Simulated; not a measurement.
K₃NaS₂O₈ in space group P-3m1 (No. 164; Pearson symbol hP14) under volume change, DFT-r²SCAN with PAW potentials, shape and atoms relaxed at each volume.

| V (Å³/atom) | E − E(relaxed) (meV/atom) | P (GPa) | gap on the k-mesh (eV) |
|---|---|---|---|
| 13.153 | 16.9 | 4.61 | 6.98 |
| 13.586 | 7.0 | 2.77 | 6.76 |
| 14.020 | 1.6 | 1.26 | 6.56 |
| 14.454 | 0.0 | 0.00 | 6.37 |
| 14.887 | 1.5 | -1.04 | 6.18 |
| 15.321 | 5.5 | -1.90 | 6.01 |
| 15.755 | 11.6 | -2.60 | 5.84 |

Q: What does a third-order Birch–Murnaghan fit give for V₀, B₀ and B′?

A: V₀ = 14.45 Å³/atom, B₀ = 38.0 GPa, B′ = 5.3.

Q: How does the gap respond to pressure near equilibrium?

A: dE_g/d ln V ≈ -6.3 eV, so dE_g/dP = −(dE_g/d ln V)/B₀ ≈ 170 meV/GPa (for the gap sampled on this mesh).

The workflow started from a Materials Project entry (that database holds measured and hypothetical structures alike); the Crystallography Open Database files this formula in space group No. 164, but the cells were not matched. Whether it is the stable phase at ambient conditions was not checked. The cell was relaxed with r²SCAN under the symmetry of its start; whether a distortion lowers the energy is not shown.

Potentials: the later of the program's two PAW sets.
